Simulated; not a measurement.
AlPd3N (anti-perovskite), relaxed with PBE (plane waves, PAW): a = b = c = 4.131 Å, α = β = γ = 90.00°.

| Property | Result |
|---|---|
| ΔH_f (eV/atom) | 0.04 |
| B₀ by P(V) fit (GPa) | 168 |

Q: The same phase is relaxed and computed with r²SCAN in the same code. What are the cell and these values now?

A: a = b = c = 4.1065 Å, α = β = γ = 90.00°.

- ΔH_f (eV/atom) = 0.01
- B₀ by P(V) fit (GPa) = 183

Typed or built starts, not in the databases checked: AlPd3N, anti-perovskite. All cells were relaxed under the symmetry of their starts (and spin orders); stability against distortions was not tested throughout. Named crystals with no word on spin ran without spin polarisation. Scalar-relativistic: spin–orbit coupling is off unless named, which matters more the heavier the elements.

Potentials: the earlier of the program's two PAW sets. The files were generated under PBE; for other functionals the program regenerates the frozen cores, and for LDA and PBEsol the local potential too.

The program is a plane-wave DFT code.

Formation energies count from the lowest solids of the elements computed at the same level, not from gases.
